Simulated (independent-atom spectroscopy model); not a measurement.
Simulated ion backscattering from a thin film (Rutherford cross sections with L'Ecuyer screening, mean atomic weights, no energy loss or resonances); ideal resolution, and atoms about as light as the ion give no peak. Conditions: 2 MeV ⁷Li ions, scattering angle 170°.

Problem. Which composition gives this spectrum?

```csv
energy (keV),relative intensity
309,33.6
726,30.6
991,100.0
1361,88.8
```

In this model the signal per atom, relative to the largest, is 0.0420 for the peak at 309, 0.173 for the peak at 726, 0.376 for the peak at 991, 1.00 for the peak at 1361.

A. Ca₂Si₂Ge₃O₇
B. Ca₃Si₂GeO₉
C. Ca₂SiGe₃O₉
D. Ca₂Si₃GeO₈

Solution. B. Assignments: 309 O, 726 Si, 991 Ca, 1361 Ge. Intensity over signal per atom gives O 33.6/0.0420 ≈ 800, Si 30.6/0.173 ≈ 180, Ca 100.0/0.376 ≈ 270, Ge 88.8/1.00 ≈ 89, in the ratio 9 : 2 : 3 : 1.
